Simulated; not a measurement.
The relaxed structure here is a generated cell of Ag: the first start was made by placing the elements on the sites of a structure type, and the end was not matched to a known phase here, so it may be hypothetical. Known forms of Ag include space group No. 225.

A relaxed structure of Ag. Space group P6₃/mmc (No. 194), hcp (Mg type). Level of theory: r2SCAN (plane waves to 500 eV, PAW, scalar-relativistic).

```cif
data_Ag2
_chemical_formula_sum 'Ag2'
_space_group_name_H-M_alt 'P63/mmc'
_space_group_IT_number 194
_space_group_name_Hall '-P 6c 2c'
_cell_length_a 2.90321
_cell_length_b 2.90321
_cell_length_c 4.74991
_cell_angle_alpha 90.000
_cell_angle_beta 90.000
_cell_angle_gamma 120.000
loop_
_atom_site_label
_atom_site_type_symbol
_atom_site_symmetry_multiplicity
_atom_site_Wyckoff_symbol
_atom_site_fract_x
_atom_site_fract_y
_atom_site_fract_z
_atom_site_occupancy
Ag1 Ag 2 d 0.66667 0.33333 0.25000 1
```

```yaml
volume_per_atom: 17.34 Å³
band_gap: zero (metallic)
Density of states at the Fermi level: about 0.36 states/eV/atom (0.05 eV Fermi–Dirac broadening, 18×18×10 k-mesh)
shortest_distances: Ag–Ag 2.90 Å
k-mesh: 18×18×10
```

No spin polarisation in the result.

The run could not lose the symmetry of its start, so the end can be a saddle point.

It was reached from a disturbed copy of a Im-3m (No. 229) cell (bcc (W type)), against which it lies -0.03 eV/atom.
